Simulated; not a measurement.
### Question
Each is relaxed and computed with plane-wave PAW r²SCAN. Which is the only metal?
(A) SiO2, I4/mmm (Si on 8h, O on 8f, O on 8i)
(B) Rb2NiO2, I4/mmm (Rb on 4e, Ni on 2a, O on 4e)
(C) Si2Ni, fluorite or antifluorite type
(D) SiC, Pnma (Si on 4c, C on 4c)

### Answer
C, Si2Ni, fluorite or antifluorite type. Si2Ni: metal; Rb2NiO2: gap 1.80 eV (indirect); SiC: gap 3.02 eV (indirect); SiO2: gap 6.08 eV. Spin orders computed, not proven ground states: Rb2NiO2, I4/mmm (Rb on 4e, Ni on 2a, O on 4e) ferromagnetic. Typed or built starts, not in the databases checked: SiC, Pnma (Si on 4c, C on 4c). Not the usual ambient phase: SiC, Pnma (Si on 4c, C on 4c); SiO2, I4/mmm (Si on 8h, O on 8f, O on 8i). Standing as an ambient phase not checked: Rb2NiO2, I4/mmm (Rb on 4e, Ni on 2a, O on 4e). Began spin-polarised and lost the moments: Si2Ni, fluorite or antifluorite type. Unstable at this level: SiO2, I4/mmm (Si on 8h, O on 8f, O on 8i). All cells were relaxed under the symmetry of their starts (and spin orders); stability against distortions was not tested throughout. No Hubbard U is applied. Scalar-relativistic: spin–orbit coupling is off unless named, which matters more the heavier the elements.

Potentials: the later of the program's two PAW sets.
